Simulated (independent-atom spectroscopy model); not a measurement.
## RbBa₄Sb₃O: microprobe k-ratios

Material: RbBa₄Sb₃O, density 4.893 g/cm³ (from a DFT-relaxed cell). k-ratios are calculated against notional pure-element standards by Monte Carlo with 8000 tracks; absorption is included, secondary fluorescence is not, and H to Be give no line. Absorption of lines under 1 keV comes from tables that are poor there, so their k-ratios are uncertain by tens of per cent; lines near an edge of the matrix are ill-defined too.

Input settings:

```yaml
task: "epma"
elements: ["Rb", "Ba", "Sb", "O"]
counts: [1, 4, 3, 1]
density: 4.893   # g/cm^3
beam_energy: 10.0   # keV
take_off_angle: 40   # deg
```

Beam 10 keV at normal incidence, take-off angle 40°.

| line | mass share (%) | k-ratio | k / mass fraction | escaping fraction | mean depth (nm) |
| --- | --- | --- | --- | --- | --- |
| Rb Lα | 8.4 | 0.0708 | 0.84 | 0.69 | 190 |
| Ba Lα | 54.1 | 0.508 | 0.94 | 0.94 | 140 |
| Sb Lα | 35.9 | 0.357 | 0.99 | 0.94 | 150 |
| O Kα | 1.6 | 0.0158 | 1.00 | 0.55 | 210 |

Run: 0.63 s of CPU time on 1 thread of Intel(R) Xeon(R) Processor @ 2.60GHz (shared host), peak memory 0.87 GiB. The time includes the standards where they had not yet been cached.
